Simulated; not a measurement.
GaIr:
```yaml
crystal:
  lattice:
    - [2.97874, 0.00000, 0.00000]
    - [0.00000, 2.97874, 0.00000]
    - [0.00000, 0.00000, 3.12467]
  atoms:
    - { symbol: Ga, position: [0.50000, 0.50000, 0.50000] }
    - { symbol: Ir, position: [0.00000, 0.00000, 0.00000] }
```

Relaxed with r²SCAN. Special points in fractions of this cell's reciprocal vectors: Γ (0.000, 0.000, 0.000); X (0.000, 0.500, 0.000); M (0.500, 0.500, 0.000); Z (0.000, 0.000, 0.500); R (0.000, 0.500, 0.500); A (0.500, 0.500, 0.500).

Q: List the band energies nearest the Fermi level at these points for r²SCAN with spin–orbit coupling (plane waves, PAW).

A: In eV from the Fermi level; about four levels below and three above (degenerate sets whole), none deeper than 8.9 eV; points with the same levels are listed once.

```json
[
 {"k": "Γ", "below": "-1.62 -1.62 -0.91 -0.91", "above": "2.86 2.86 4.43 4.43"},
 {"k": "X", "below": "-3.46 -3.46 -1.39 -1.39", "above": "0.80 0.80 8.73 8.73"},
 {"k": "M", "below": "-3.05 -3.05 -2.80 -2.80", "above": "0.20 0.20 3.65 3.65"},
 {"k": "Z", "below": "-1.19 -1.19 -0.12 -0.12", "above": "9.10 9.10 11.02 11.02"},
 {"k": "R", "below": "-2.40 -2.40 -0.18 -0.18", "above": "2.95 2.95 3.86 3.86"},
 {"k": "A", "below": "-1.33 -1.33 -0.16 -0.16", "above": "0.26 0.26 2.27 2.27"}
]
```

Space group P4/mmm (nearly CsCl type). A made-up cell: these elements were put on the sites of a structure type; the Crystallography Open Database files this formula in space group No. 221, but the cells were not matched. Whether it is the stable phase at ambient conditions was not checked. The cell is a CsCl type stretched along c, which is about 0.15 Å longer than a; in the cubic CsCl type (Pm-3m), X and Z would have the same levels. The cell was relaxed with r²SCAN under the symmetry of its start; whether a distortion lowers the energy is not shown. The run is not spin-polarised.

Potentials: the earlier of the program's two PAW sets. The files were generated under PBE; for other functionals the program regenerates the frozen cores, and for LDA and PBEsol the local potential too.
